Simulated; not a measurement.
Relaxation of YAl$_{2}$Ge$_{2}$

Computed with DFT PBEsol, scalar-relativistic, plane waves, PAW. Run with 420 eV cutoff, 12×12×6 k-mesh, Gaussian smearing of 0.10 eV, no spin polarisation.

What was changed: uniaxial strain along c, with a, b and atoms relaxed: +1.0 %.

Command:

```bash
dft run input.yaml --threads 1 --pin off --max-ram 2560MiB --backend cpu --events-out ev --progress --plain --runs-dir out
```

Input:

```yaml
crystal:
  lattice:
    - [4.2254829942, 0.0, 0.0]
    - [-2.1127414971, 3.6593756162, 0.0]
    - [0.0, 0.0, 6.6112417394]
  atoms:
    - { symbol: "Y", position: [0.0, 0.0, 0.0] }
    - { symbol: Al, position: [0.3333333333, 0.6666666667, 0.6461121654] }
    - { symbol: Al, position: [0.6666666667, 0.3333333333, 0.3538878346] }
    - { symbol: Ge, position: [0.3333333333, 0.6666666667, 0.2561357455] }
    - { symbol: Ge, position: [0.6666666667, 0.3333333333, 0.7438642545] }
basis:
  ecutwfc: 420
kpoints:
  mp_grid: { grid: [12, 12, 6] }
hamiltonian:
  xc: pbesol
scf:
  occupations: { method: gaussian, width: 0.1 }
output:
  forces: true
  stress: true
  eigenvalues: true
relax:
  adjacent_minimum: "off"
  f_tol: 0.008
  max_steps: 40
  cell: { stress_tol: 0.015, fix: [c, angles] }
```

F is the free energy. Steps run on the plane waves of an earlier cell, but the last one, and at times one on the way, on a freshly chosen basis, so a repeated geometry can differ a little in energy. The held parts of the cell keep their stress, so P needn't end at zero.

Steps:

| step | F − F(1) (eV) | largest force component (eV/Å) | V (Å³/atom) | P (GPa) |
| --- | --- | --- | --- | --- |
| 1 | 0.0000 | 0.077 | 20.445 | -0.46 |
| 2 | -0.0010 | 0.014 | 20.410 | -0.28 |
| 3 | -0.0011 | 0.001 | 20.405 | -0.28 |
| 4 | -0.0011 | 0.000 | 20.410 | -0.29 |
| 5 | -0.0010 | 0.000 | 20.410 | -0.29 |

Relaxed structure:

```
CELL_PARAMETERS angstrom
4.22186 0.00000 0.00000
-2.11093 3.65623 0.00000
0.00000 0.00000 6.61124
ATOMIC_POSITIONS crystal
Y 0.00000 0.00000 0.00000
Al 0.33333 0.66667 0.64436
Al 0.66667 0.33333 0.35564
Ge 0.33333 0.66667 0.25644
Ge 0.66667 0.33333 0.74356
```

It takes space group P-3m1 (No. 164, trigonal). The conventional cell has a = 4.222 Å, b = 4.222 Å, c = 6.611 Å, α = 90.00°, β = 90.00°, γ = 120.00°. Y (site symmetry -3m) has 6 Ge at 2.97 Å and 6 Al at 3.39 Å as nearest neighbours. Around Al (site symmetry 3m) lie 4 Ge at 2.52 to 2.56 Å. Around Ge (site symmetry 3m) lie 4 Al at 2.52 to 2.56 Å.

The run converged. It took 81 s on 1 thread of Intel(R) Xeon(R) 6975P-C (Granite Rapids), on a shared host, peak memory 0.81 GiB.